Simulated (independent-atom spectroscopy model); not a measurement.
K₃HS₂O₈: core-loss edges

Material: K₃HS₂O₈, density 2.452 g/cm³ (from a DFT-relaxed cell). Simulated for a thin specimen: atoms × partial cross section (first Born approximation, Dirac-Hartree-Slater continuum), single scattering, no white lines or giant resonances. Listed are K, p, d and f edges from 35 to 3200 eV; where a pair is split by more than 0.35 of the window only the lower edge is given, and overlap of windows is ignored.

Conditions: 300 keV beam, collection semi-angle 20 mrad, window 50 eV.

| edge (eV) | assignment | relative intensity | cross section (b) |
| --- | --- | --- | --- |
| 162 | S L2,3 | 100.0 | 27600 |
| 295 | K L2,3 | 68.6 | 12600 |
| 532 | O K | 13.2 | 908 |
| 2472 | S K | 0.084 | 23.1 |

No peak is listed for H: its lines are not excited, lie outside the range or fall under the cut.
